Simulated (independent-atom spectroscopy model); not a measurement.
Angle-resolved photoemission from 2.6 nm ZnSe on InP

Model calculation of the angle-resolved photoelectron peak ratio of a uniform film on a substrate, with effective attenuation lengths from TPP-2M inelastic mean free paths (nominal band gaps) corrected for elastic scattering by the single-scattering albedo, Dirac-Hartree-Slater cross sections, magic-angle geometry in the dipole approximation. Angles are from the surface normal. Film ZnSe (4.77 g/cm³) on InP (4.81 g/cm³), photon energy 1486.7 eV, peaks Zn 2p3/2 (film) and In 3d5/2 (substrate).

Attenuation lengths: 0.915 nm for the film peak in the film, 1.74 nm for the substrate peak in the film and 1.98 nm in the substrate.

The ratio is R = R∞·[1 − exp(−d/(L_f cos θ))]/exp(−d/(L_s cos θ)), with L_f and L_s the first two lengths and R∞ = 0.6694 the ratio of the bulk signals, which holds the third.

```csv
emission angle (°),film/substrate ratio
0,2.81
10,2.88
20,3.12
30,3.62
40,4.59
45,5.44
50,6.76
55,8.99
```
